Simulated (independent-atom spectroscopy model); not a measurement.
Ion backscattering of CuRh₂S₄

Material: CuRh₂S₄, density 5.461 g/cm³ (from a cell in the Crystallography Open Database). Calculated for a thin film: kinematic factor at the mean atomic weight, Rutherford cross section in the laboratory frame with L'Ecuyer screening, area = atoms × cross section. Energy loss, isotope splitting and nuclear resonances are left out, resolution is ideal, and atoms about as light as the ion give no peak.

Conditions: 2 MeV ⁴He ions, scattering angle 170°.

```
energy (keV)  assignment  relative intensity  kinematic factor  cross section (b/sr)
        1215           S                24.7            0.6076                 0.326
        1557          Cu                20.7            0.7785                  1.09
        1714          Rh               100.0            0.8569                  2.64
```

Task: How do the shares of the listed intensity compare with the atomic fractions?

Result: Rh: 68.7 % of the intensity, 28.6 % of the atoms; S: 17.0 % of the intensity, 57.1 % of the atoms; Cu: 14.3 % of the intensity, 14.3 % of the atoms. The Rutherford cross section grows roughly as Z².
